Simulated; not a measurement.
W2CCl2:
```yaml
crystal:
  lattice:
    - [3.09049, 0.00000, 0.00000]
    - [-1.54524, 2.67644, 0.00000]
    - [0.00000, 0.00000, 39.00000]
  atoms:
    - { symbol: Cl, position: [0.00000, 0.00000, 0.42177] }
    - { symbol: W, position: [0.66667, 0.33333, 0.46994] }
    - { symbol: C, position: [0.00000, 0.00000, 0.50000] }
    - { symbol: W, position: [0.33333, 0.66667, 0.53006] }
    - { symbol: Cl, position: [0.00000, 0.00000, 0.57823] }
```
Free-standing layer in the xy plane with vacuum along z and no interaction between images.

In-plane strain on the r²SCAN+D4-relaxed layer, atoms relaxed; the unnamed program at the r²SCAN+D4 level (PAW). Strained cells keep their symmetry and size, so buckling under compression is not allowed; words on stability below refer to the unstrained layer.

```tsv
strain x / y (%)	ΔE (meV/atom)	tension xx (N/m)	tension yy (N/m)	thickness (Å)	work function (eV)
-4 / -4	___	___	___	___	___
-2 / -2	___	___	___	___	___
-1 / 0	1.5	-2.95	-0.60	6.12	4.29
0 / 0	0.0	-0.01	-0.01	6.10	4.34
1 / 0	1.3	2.39	0.41	6.08	4.40
2 / 2	11.9	5.71	5.71	6.03	4.54
4 / 4	47.0	10.50	10.50	5.97	4.69
```

**Question.** Complete the blanks.

**Answer.** 
- -2 / -2, ΔE (meV/atom): 15.1
- -2 / -2, tension xx (N/m): -7.58
- -2 / -2, tension yy (N/m): -7.58
- -2 / -2, thickness (Å): 6.17
- -2 / -2, work function (eV): 4.14
- -4 / -4, ΔE (meV/atom): 61.3
- -4 / -4, tension xx (N/m): -16.17
- -4 / -4, tension yy (N/m): -16.17
- -4 / -4, thickness (Å): 6.25
- -4 / -4, work function (eV): 3.91

Space group P-3m1 (M2XT2 MXene (hcp sites)-type). The layer was typed in or built on a layer type; whether it exists free-standing was not checked. The r²SCAN+D4 relaxation kept the symmetry of its start; its stability against distortions is not shown here. The run is not spin-polarised. Spin–orbit coupling is left out wherever it is not named.

Potentials: the later of the program's two PAW sets.
